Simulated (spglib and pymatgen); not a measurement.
Space group Cmcm (No. 63); a = 4.6755 Å, b = 13.0882 Å, c = 5.2437 Å, α = β = γ = 90.00°

```
atom  site  symmetry       x       y       z
----  ----  --------  ------  ------  ------
Tl      4c       m2m  0.0000  0.3915  0.2500
I       4c       m2m  0.0000  0.1360  0.2500
```

All I atoms are moved by 0.15 Å along [001], the rest is kept.

### Question
Give the symmetry of the changed crystal and its independent sites.

### Answer
Orthorhombic, point group mm2 (order 4, from 8), Pearson symbol oS8. Sites in one of the equivalent settings:

Space group Cmc2₁ (No. 36); a = 4.675 Å, b = 13.088 Å, c = 5.244 Å, α = β = γ = 90.00°

| atom | site | symmetry | x | y | z |
|---|---|---|---|---|---|
| Tl | 4a | m.. | 0.0000 | 0.3915 | 0.2500 |
| I | 4a | m.. | 0.0000 | 0.1360 | 0.2786 |

Coordinates from mp-22858 of the Materials Project (computed, not measured). Analysis: spglib and pymatgen, 0.01 Å.
